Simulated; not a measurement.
The calculation used DFT PBE, scalar-relativistic, plane waves, PAW. All cells share a 420 eV cutoff and Γ-centred k meshes spaced at most about 0.3 Å⁻¹ (about 0.25 or finer for metals, 2π included). No spin polarisation.

These are static total energies at zero pressure.

Two relaxed structures of TiSi3Ni2:

A.

```xyz
12
Lattice="2.9539 0.0000 0.0000 0.0000 10.2112 0.0000 0.0000 0.0000 5.0989" Properties=species:S:1:pos:R:3 pbc="T T T"
Ti    1.4769    5.1056    1.9223
Ti    0.0000    0.0000    3.1766
Si    1.4769    5.1056    4.4509
Si    1.4769    8.4540    4.3486
Si    1.4769    1.7572    4.3486
Si    0.0000    3.3484    0.7503
Si    0.0000    6.8628    0.7503
Si    0.0000    0.0000    0.6480
Ni    1.4769    8.4243    1.6667
Ni    1.4769    1.7868    1.6667
Ni    0.0000    3.3188    3.4323
Ni    0.0000    6.8924    3.4323
```

B.

```xyz
12
Lattice="2.8913 0.0000 0.0000 0.0000 3.3924 0.0000 0.0000 0.0000 15.5985" Properties=species:S:1:pos:R:3 pbc="T T T"
Ti    1.4457    1.6962   12.1979
Ti    0.0000    0.0000    3.4007
Si    1.4457    1.6962    4.7157
Si    1.4457    1.6962    9.4580
Si    1.4457    1.6962   14.8474
Si    0.0000    0.0000    0.7512
Si    0.0000    0.0000    6.1406
Si    0.0000    0.0000   10.8828
Ni    1.4457    1.6962    1.6216
Ni    1.4457    1.6962    7.0789
Ni    0.0000    0.0000    8.5196
Ni    0.0000    0.0000   13.9770
```

Task: Which form is favoured at zero pressure, and by what margin per atom?

Result: B is lower, by 42 meV/atom. A has space group Pmmn (No. 59), 12.8 Å³/atom and no gap on its mesh; B has space group Pmmn (No. 59), 12.8 Å³/atom and no gap. Counting Si atoms around Ni and Ti (those within 1.25 times the shortest such distance or 1.15 times the sum of covalent radii; a slash parts the counts of unlike sites), A has Ti 6, Ni 6 and B has Ti 6, Ni 5/6. In A, around Ti lie 6 Si at 2.53–2.58 Å, 4 Ni at 2.77 Å, 2 Ti at 2.95 Å and 2 Ni at 3.33 Å; Si on a site of symmetry mm2 is surrounded by 2 Ti at 2.53–2.57 Å, 4 Ni at 2.53 Å, 4 Si at 2.69 Å and 2 Si at 2.95 Å; Ni is surrounded by 5 Si at 2.34–2.53 Å, 1 Si at 2.68 Å, 2 Ni at 2.77 Å, 2 Ti at 2.77 Å, 2 Ni at 2.95 Å and 1 Ti at 3.33 Å; 1 more site not described. In B, Ti has 6 Si at 2.59–2.74 Å, 4 Ni at 2.85 Å and 2 Ti at 2.89 Å; Si on its first site has 1 Ni at 2.36 Å, 4 Ti at 2.59 Å, 4 Si at 2.65 Å, 2 Si at 2.89 Å and 1 Ni at 3.09 Å; Ni on its first site is surrounded by 5 Si at 2.37–2.39 Å, 4 Ti at 2.85 Å, 2 Ni at 2.89 Å and 1 Si at 3.09 Å; 3 more sites not described. Both come from invented guesses.

Cells relaxed within their symmetry can be saddle points.
